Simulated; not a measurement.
TaTe (CsCl type, Pm-3m) at seven volumes, PBEsol in a plane-wave PAW code, scaled uniformly. One row is withheld.

```csv
V (Å³/atom),P (GPa)
17.529,?
18.107,11.50
18.685,5.26
19.263,0.00
19.841,-4.44
20.418,-8.18
20.996,-11.33
```

Task: Fit the shown pressures and predict the withheld one.

Result: P = (3/2)B₀(x^(7/2) − x^(5/2))[1 + (3/4)(B′ − 4)(x − 1)] with x = (V₀/V)^(2/3). Least squares on the six rows gives V₀ = 19.263 Å³/atom, B₀ = 161 GPa, B′ = 4.68. At V = 17.529, x = 1.0649 and P = 18.95 GPa. The run itself gave 18.87 GPa.

The start of the workflow was typed in or built on a structure type; neither database checked (COD, Materials Project) lists it. Its standing as an ambient phase is unchecked. The cell was relaxed with PBEsol under the symmetry of its start; of distortions, only those at the zone centre were tested. The run is not spin-polarised. Scalar-relativistic: spin–orbit coupling is off unless named, which matters more the heavier the elements.

Potentials: the earlier of the program's two PAW sets. The files were generated under PBE; for other functionals the program regenerates the frozen cores, and for LDA and PBEsol the local potential too.
